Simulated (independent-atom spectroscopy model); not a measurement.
# X-ray reflectivity of TiO₂ / Zr / MoSe₂ / SiC / GaN

Simulated: specular X-ray reflectivity by Parratt recursion with Névot-Croce roughness and Henke factors; no beam divergence or background; θ is the grazing angle of incidence, not 2θ. Photon energy 6930.3 eV; layers from the top.

```tsv
layer	density (g/cm³)	thickness (nm)	roughness of its top (nm)
TiO₂	4.02	17.1	0.97
Zr	6.12	3.08	0.63
MoSe₂	5.88	5.52	0.93
SiC	2.78	2.54	0.43
GaN	6.15	substrate	0.36
```

```tsv
θ (°)	log₁₀ R
0.09	-0.02
0.13	-0.03
0.17	-0.04
0.21	-0.05
0.25	-0.07
0.29	-0.10
0.33	-0.20
0.37	-1.82
0.41	-1.87
0.45	-1.04
0.49	-1.07
0.53	-1.76
0.57	-2.34
0.61	-1.71
0.65	-1.83
0.69	-2.59
0.73	-3.16
0.77	-2.37
0.81	-2.43
0.85	-3.05
0.89	-2.96
0.93	-2.48
0.97	-2.44
1.01	-2.71
1.05	-3.27
1.09	-3.29
1.13	-3.08
1.17	-3.24
1.21	-3.89
1.25	-4.20
1.29	-3.59
1.33	-3.50
1.37	-3.73
1.41	-4.01
1.45	-3.86
1.49	-3.75
1.53	-3.87
1.57	-4.27
1.61	-4.82
1.65	-4.79
1.69	-4.77
1.73	-5.17
1.77	-5.72
1.81	-5.14
1.85	-4.94
1.89	-5.07
1.93	-5.47
1.97	-5.88
2.01	-5.96
2.05	-6.38
```

The reflectivity stays below one half from 0.37° on. Away from its ends the grid shows 9 minima deeper than 0.02 in log₁₀ R, and log₁₀ R is -6.4 at 2.05°.
